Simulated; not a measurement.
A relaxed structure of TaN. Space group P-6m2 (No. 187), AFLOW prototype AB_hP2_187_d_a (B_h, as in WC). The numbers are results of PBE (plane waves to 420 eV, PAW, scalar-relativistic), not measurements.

```cif
data_NTa
_chemical_formula_sum 'Ta1 N1'
_space_group_name_H-M_alt 'P-6m2'
_space_group_IT_number 187
_space_group_name_Hall 'P -6 2'
_cell_length_a 2.95007
_cell_length_b 2.95007
_cell_length_c 2.89773
_cell_angle_alpha 90.000
_cell_angle_beta 90.000
_cell_angle_gamma 120.000
loop_
_atom_site_label
_atom_site_type_symbol
_atom_site_symmetry_multiplicity
_atom_site_Wyckoff_symbol
_atom_site_fract_x
_atom_site_fract_y
_atom_site_fract_z
_atom_site_occupancy
Ta1 Ta 1 a 0.00000 0.00000 0.00000 1
N1 N 1 f 0.66667 0.33333 0.50000 1
```

| Property | Result |
|---|---|
| Volume per atom | 10.92 Å³ |
| Shortest distances | N–Ta 2.24 Å; Ta–Ta 2.90 Å; N–N 2.90 Å |
| k-mesh | 13×13×11 |

No spin polarisation in the result.

The run could not lose the symmetry of its start.

All atoms sit on sites fixed by symmetry, so only the cell could relax.

The first start was generated by placing the elements on the sites of a structure type. A measured structure of TaN has the same space group, P-6m2 (No. 187); the sites were not compared with it. Another known form has space group No. 225.
